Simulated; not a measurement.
The relaxed structure here is a generated cell of TiTe2: the first start was made by placing the elements on the sites of a structure type, and the end was not matched to a known phase here, so it may be hypothetical. Known forms of TiTe2 include space group No. 164.

One stationary structure of TiTe$_{2}$. The numbers are results of PBEsol (plane waves to 420 eV, PAW, scalar-relativistic), not measurements.

```cif
data_Te4Ti2
_chemical_formula_sum 'Te4 Ti2'
_space_group_name_H-M_alt 'P 1'
_space_group_IT_number 1
_cell_length_a 6.02357
_cell_length_b 6.02357
_cell_length_c 6.02357
_cell_angle_alpha 60.000
_cell_angle_beta 60.000
_cell_angle_gamma 60.000
loop_
_space_group_symop_operation_xyz
  'x, y, z'
loop_
_atom_site_label
_atom_site_type_symbol
_atom_site_fract_x
_atom_site_fract_y
_atom_site_fract_z
_atom_site_occupancy
Te1 Te 0.12500 0.12500 0.12500 1
Te2 Te 0.62500 0.12500 0.12500 1
Te3 Te 0.12500 0.62500 0.12500 1
Te4 Te 0.12500 0.12500 0.62500 1
Ti1 Ti 0.75000 0.75000 0.75000 1
Ti2 Ti 0.50000 0.50000 0.50000 1
```

Problem. Find the space group and the Wyckoff positions (tolerance 0.01 Å).

Solution. Space group Fd-3m, origin choice 1 (No. 227); a = b = c = 8.519 Å, α = β = γ = 90.00°

| atom | site | symmetry | x | y | z |
|---|---|---|---|---|---|
| Te | 16d | .-3m | 0.6250 | 0.6250 | 0.6250 |
| Ti | 8a | -43m | 0.0000 | 0.0000 | 0.0000 |

This is the cubic Laves (MgCu2 type).

Problem. Give the shortest distances between elements (the closest pairs, up to four, under 3.6 Å).

Solution. Te–Te 3.01 Å; Te–Ti 3.53 Å.

The volume per atom comes out as 25.76 Å³, the density comes out as 6.51 g/cm³ and the band gap comes out as no gap (metallic). The density of states at the Fermi level is about 1.7 states/eV/atom (0.05 eV Fermi–Dirac broadening, 10×10×10 k-mesh).

No spin polarisation in the result. A magnetic state may lie lower.

The run could not lower the symmetry of its start; a shaken copy of this end point relaxes with PBEsol to P1 (No. 1), 1.37 eV/atom lower.
